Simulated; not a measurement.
CF4 on a (110) slab of Ta (Im-3m (No. 229)), 3 planes, outer planes Ta (top) and Ta (bottom), 1 a cell of 30.5 Å², relaxed and still whole (its atoms last):

```xyz
17
Lattice="5.6897 0.0000 0.0000 -1.8966 5.3643 0.0000 0.0000 0.0000 24.7644" Properties=species:S:1:pos:R:3 pbc="T T T"
Ta    0.9483    1.3411    8.0000
Ta    0.0000    4.0232    8.0000
Ta    3.7931    1.3411    8.0000
Ta    2.8448    4.0232    8.0000
Ta    1.8982    2.6814   10.2710
Ta    2.8467   -0.0007   10.2712
Ta   -0.9464    2.6814   10.2710
Ta    0.0018   -0.0009   10.2707
Ta    2.8452    4.0245   12.5397
Ta    3.7934    1.3423   12.5401
Ta    0.0002    4.0239   12.5402
Ta    0.9481    1.3416   12.5395
F     2.0481    3.1319   18.1282
C     1.9401    3.0482   16.7990
F     2.2943    1.8228   16.4013
F     0.6757    3.2854   16.4363
F     2.7457    3.9549   16.2338
```

The calculation used DFT PBE+D3(BJ), scalar-relativistic, plane waves, PAW. Cutoff 420 eV; k points 4×4×1 on the computed 17-atom cell (Γ-centred); Gaussian smearing, width 0.10 eV; no spin polarisation. The cell repeats along c with a dipole correction in the vacuum.

It binds with 0.17 eV a molecule against the clean slab and the free molecule (no zero-point or thermal terms); its shortest contact is F–Ta 3.70 Å. Take first-order desorption with no barrier to adsorption, no reaction on the face and an assumed prefactor of 10^13 s⁻¹.

Task: How long does a molecule stay at 400 K?

Result: τ = ν⁻¹·exp(E/k_BT) with k_BT = 0.0345 eV: E/k_BT = 4.9, so τ ≈ 1×10^-11 s. At about one hit a site a second (10⁻⁶ mbar) the coverage is near τ × 1 s⁻¹, so a layer needs more than atmospheric pressure.

Task: Where does its peak lie in a desorption experiment heated at 5 K/s?

Result: The peak obeys E/(k_B·T_p²) = (ν/β)·exp(−E/k_BT_p). Solving gives T_p ≈ 68 K (E/k_BT_p = 29.2). An error of 0.1 eV in E moves it by about 40 K, and larger molecules have larger prefactors, which lowers it.

Task: Is this physisorption or chemisorption?

Result: The contact of 3.70 Å is 1.63 times the sum of covalent radii, and deformation and lateral interaction add up to -0.02 eV; about 0.01 e cross the plane between them. This is physisorption.

Wall time of the runs, where recorded: PBE+D3(BJ) cell relaxation, 3.4 s; PBE+D3(BJ) single point (3 runs, 5 to 17 atoms), 4.8 to 27 s each; PBE+D3(BJ) relaxation (5 runs, 5 to 17 atoms), 12 s to 12 min each. They ran on 4 threads of Arm Neoverse V1 or Arm Neoverse V2. Launch command of the longest: `dft run input.yaml --threads 4 --pin off --max-ram 10240MiB --backend cpu --events-out ev --progress --plain --runs-dir out`. Each time covers all that its run computed. The hosts were shared, and the program was a development build.
